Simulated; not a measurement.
Question: LaS (rock salt, Fm-3m) is relaxed with the unnamed program at the r²SCAN level (PAW). What lattice parameters of the conventional cell result?

Answer: a = 5.888 Å.

Question: Is it a metal or does it have a gap at this level?

Answer: No gap at this level.

The first step of the workflow began from a Materials Project structure, measured or hypothetical; the Crystallography Open Database files this formula in space group No. 225, but the cells were not matched. Its standing as an ambient phase is unchecked. The r²SCAN relaxation kept the symmetry of its start; its stability against distortions is not shown here. With an odd number of electrons in the cell and no spin polarisation, the count alone makes it a metal. Spin–orbit coupling is left out wherever it is not named.

Potentials: the later of the program's two PAW sets.
